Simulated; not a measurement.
Given:

Te$_{2}$W:
Space group Pnnm (No. 58); a = 6.051 Å, b = 6.842 Å, c = 3.534 Å, α = β = γ = 90.00°

| atom | site | symmetry | x | y | z |
|---|---|---|---|---|---|
| W | 2a | ..2/m | 0.0000 | 0.0000 | 0.0000 |
| Te | 4g | ..m | 0.1983 | 0.3532 | 0.0000 |

This is the PBE-relaxed structure.

Question: All from DFT-PBE with PAW potentials, unless another level is named. Estimate the electronic character.

Answer: metallic (no gap).

Question: Next, the formation energy from the elements (no fitted shifts)?

Answer: 0.18 eV/atom.

Question: Next, the density of states at the Fermi level?

Answer: 0.30 states/eV per atom (mean over ±0.08 eV).

A made-up cell: these elements were put on the sites of a structure type; neither database checked (COD, Materials Project) lists it. COD files the formula under space group No. 31, so this cell is another polymorph or a model. Whether it is the stable phase at ambient conditions was not checked. The cell was relaxed with PBE under the symmetry of its start; whether a distortion lowers the energy is not shown. The run is not spin-polarised. The references are the lowest solids computed at this level, not always the standard phases. Spin–orbit coupling is left out wherever it is not named.

Potentials: the later of the program's two PAW sets.
